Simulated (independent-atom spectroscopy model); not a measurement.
# X-ray reflectivity of Zr / Al₂O₃

Calculated: specular X-ray reflectivity by Parratt recursion with Névot-Croce roughness and Henke factors; no beam divergence or background; θ is the grazing angle of incidence, not 2θ. Photon energy 17479.3 eV; layers from the top.

| layer | density (g/cm³) | thickness (nm) | roughness of its top (nm) |
| --- | --- | --- | --- |
| Zr | 5.77 | 2.14 | 0.11 |
| Al₂O₃ | 3.95 | substrate | 0.39 |

```
θ (°)  log₁₀ R
  0.1    -0.01
 0.15    -0.87
  0.2    -1.60
 0.25    -2.02
  0.3    -2.34
 0.35    -2.60
  0.4    -2.82
 0.45    -3.02
  0.5    -3.21
 0.55    -3.40
  0.6    -3.58
 0.65    -3.75
  0.7    -3.92
 0.75    -4.08
  0.8    -4.23
 0.85    -4.37
  0.9    -4.49
 0.95    -4.60
    1    -4.68
 1.05    -4.76
  1.1    -4.83
 1.15    -4.89
  1.2    -4.95
 1.25    -5.01
  1.3    -5.07
 1.35    -5.14
  1.4    -5.21
 1.45    -5.28
  1.5    -5.35
 1.55    -5.42
  1.6    -5.49
 1.65    -5.56
  1.7    -5.63
 1.75    -5.70
  1.8    -5.76
 1.85    -5.82
  1.9    -5.87
 1.95    -5.92
    2    -5.98
 2.05    -6.03
  2.1    -6.08
 2.15    -6.12
  2.2    -6.17
 2.25    -6.22
  2.3    -6.27
 2.35    -6.32
  2.4    -6.37
 2.45    -6.42
  2.5    -6.47
 2.55    -6.51
```

The reflectivity stays below one half from 0.15° on. Away from its ends the grid shows no minima deeper than 0.02 in log₁₀ R, and log₁₀ R is -6.5 at 2.55°.
